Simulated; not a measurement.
Data:

AlP:
```yaml
crystal:
  lattice:
    - [0.00000, 2.73789, 2.73789]
    - [2.73789, 0.00000, 2.73789]
    - [2.73789, 2.73789, 0.00000]
  atoms:
    - { symbol: P, position: [0.75000, 0.75000, 0.75000] }
    - { symbol: Al, position: [0.00000, 0.00000, 0.00000] }
```

This is the HSE06-relaxed structure.

**Question.** All from HSE06 (plane waves, PAW), unless another level is named. Estimate the smallest direct gap on the standard path.

**Answer.** 4.17 eV.

**Question.** What about the band gap?

**Answer.** 2.28 eV (indirect).

**Question.** And the conduction-band minimum?

**Answer.** at X (3 equivalent valleys).

**Question.** Next, the valence-band maximum?

**Answer.** at Γ.

Space group F-43m (zinc blende). The cell was relaxed with HSE06 under the symmetry of its start. The hybrid was solved on a coarse mesh, the path and, where they were found, the r²SCAN edge points; its band edges are the extreme levels among these.

Potentials: the later of the program's two PAW sets.
